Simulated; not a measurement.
InN in space group P6_3mc (No. 186; Pearson symbol hP12) at seven volumes, HSE06 (plane waves, PAW), shape and atoms relaxed at each. One row is withheld.

| V (Å³/atom) | P (GPa) | gap on the k-mesh (eV) |
|---|---|---|
| 14.074 | 16.78 | 0.91 |
| 14.538 | 10.24 | 0.80 |
| 15.002 | 4.70 | 0.68 |
| 15.466 | 0.00 | 0.57 |
| 15.930 | -3.98 | 0.45 |
| 16.394 | -7.35 | 0.34 |
| 16.858 | ? | ? |

**Question.** Fit the shown pressures and predict the withheld one.

**Answer.** Third-order Birch–Murnaghan: P = (3/2)B₀(x^(7/2) − x^(5/2))[1 + (3/4)(B′ − 4)(x − 1)] with x = (V₀/V)^(2/3). Least squares on the six rows gives V₀ = 15.466 Å³/atom, B₀ = 143.9 GPa, B′ = 4.49. At V = 16.858, x = 0.9442 and P = -10.23 GPa. The run itself gave -10.20 GPa.

**Question.** Do the same for the gap.

**Answer.** A parabola in y = ln(V/V₀) gives E_g = 0.57 + (-3.8)y + (-2)y² eV; at y = 0.0862 that is 0.22 eV. The run gave 0.22 eV.

A made-up cell: these elements were put on the sites of a structure type. Its sites differ from those of the usual phase in this space group: another stacking or structure type. The cell was relaxed with HSE06 under the symmetry of its start; its stability against distortions is not shown here. Scalar-relativistic: spin–orbit coupling is off unless named, which matters more the heavier the elements.

Potentials: the later of the program's two PAW sets.
